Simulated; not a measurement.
K$_{3}$Sb:
```
CELL_PARAMETERS angstrom
      0.00000     4.22649     4.22649
      4.22649     0.00000     4.22649
      4.22649     4.22649     0.00000
ATOMIC_POSITIONS crystal
  K  0.50000 0.50000 0.50000
  K  0.75000 0.75000 0.75000
  K  0.25000 0.25000 0.25000
  Sb 0.00000 0.00000 0.00000
```

Relaxed with r²SCAN.

Question: Give the Bader charges and basin volumes of the independent atoms, the unnamed program at the r²SCAN level (PAW).

Answer: 

```tsv
atom	Bader charge (e)	Bader volume (Å³)
K1	+0.73	26.4
K2	+0.70	24.5
Sb4	-2.13	75.5
```

Space group Fm-3m. The first step of the workflow began from a Materials Project structure, measured or hypothetical; the Crystallography Open Database files this formula in space group No. 225, but the cells were not matched. Whether it is the stable phase at ambient conditions was not checked. The cell was relaxed with r²SCAN under the symmetry of its start; whether a distortion lowers the energy is not shown. Spin–orbit coupling is left out wherever it is not named.

Potentials: the later of the program's two PAW sets.
